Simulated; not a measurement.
Ni (hcp (Mg type), space group No. 194) at seven volumes, PBEsol (plane waves, PAW), shape and atoms relaxed at each. One row is withheld.

| V (Å³/atom) | P (GPa) |
|---|---|
| 9.481 | 26.86 |
| 9.794 | 16.30 |
| 10.106 | 7.43 |
| 10.419 | -0.01 |
| 10.731 | -6.25 |
| 11.044 | ? |
| 11.356 | -15.88 |

**Question.** Fit the shown pressures and predict the withheld one.

**Answer.** P = (3/2)B₀(x^(7/2) − x^(5/2))[1 + (3/4)(B′ − 4)(x − 1)] with x = (V₀/V)^(2/3). Least squares on the six rows gives V₀ = 10.419 Å³/atom, B₀ = 227 GPa, B′ = 4.82. At V = 11.044, x = 0.9619 and P = -11.49 GPa. The run itself gave -11.49 GPa.

Space group P6_3/mmc (hcp (Mg type)). The workflow started from a Materials Project entry (that database holds measured and hypothetical structures alike); the Crystallography Open Database files this formula in space group No. 194, but the cells were not matched. It is not the phase usual at ambient conditions (space group No. 225). Symmetry was held in the PBEsol relaxation; whether a distortion lowers the energy is not shown. The final state is ferromagnetic, chosen from 5 collinear starts compared on coarse meshes (ties went to the first, and starts can fall back to one state), not a proven ground state.

Potentials: the earlier of the program's two PAW sets. The files were generated under PBE; for other functionals the program regenerates the frozen cores, and for LDA and PBEsol the local potential too.
